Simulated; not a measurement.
## SrYbGa: rattling a relaxed structure

The cell was found from a structure generator's guess, not taken from experiment.

All numbers below come from an electronic-structure code, DFT PBE, scalar-relativistic, plane waves, PAW. Plane waves to 420 eV, a k mesh through Γ of 12×12×10 on the computed 3-atom cell and Gaussian smearing (0.10 eV); no spin polarisation.

The cell below (3 atoms, space group P-6m2 (No. 187)) is relaxed within its symmetry.

```
Sr Yb Ga
1.0
     5.27593    0.00000    0.00000
    -2.63796    4.56909    0.00000
     0.00000    0.00000    4.08148
Sr Yb Ga
1 1 1
Direct
  0.00000 0.00000 0.00000
  0.33333 0.66667 0.50000
  0.66667 0.33333 0.50000
```

For the test a repeat of it with 6 atoms (edges 4.08, 5.28, 9.14 Å) was strained at random (σ = 1.5 % a component), the atoms were moved at random (σ = 0.15 Å), and all was relaxed again on a coarse 6×4×4 mesh (in the run’s order of axes) with 0.20 eV smearing, with no symmetry imposed.

The 4f shell of Yb is treated without a Hubbard U. Trial moments died out on the coarse mesh, so the last step has no spin; another magnetic start might hold.

**Question.** What happens?

**Answer.** It returns, within 1 meV/atom of the unmoved cell on that mesh and with the same symmetry when read at 0.1 Å (Pm at 0.01 Å, so small strains and shifts remain). No instability shows in this cell; modes of other wave vectors, which need another repeat, aren't tested. Another cell of SrYbGa relaxed alike, in P6_3/mmc, lies 57 meV/atom lower, so this cell isn't the stable form at this level.

Wall times with 3 to 6 atoms in the input, where recorded: PBE single point (3 runs), 3.3 to 24 s each; PBE cell relaxation (3 runs), 99 s to 4.1 min each. They ran on one thread of AMD EPYC 9R14 (Zen 4). Launch command: `dft run input.yaml --threads 1 --pin off --max-ram 2560MiB --backend cpu --events-out ev --progress --plain --runs-dir out`. This isn't a like-for-like benchmark. The hosts were shared, and the program was a development build.
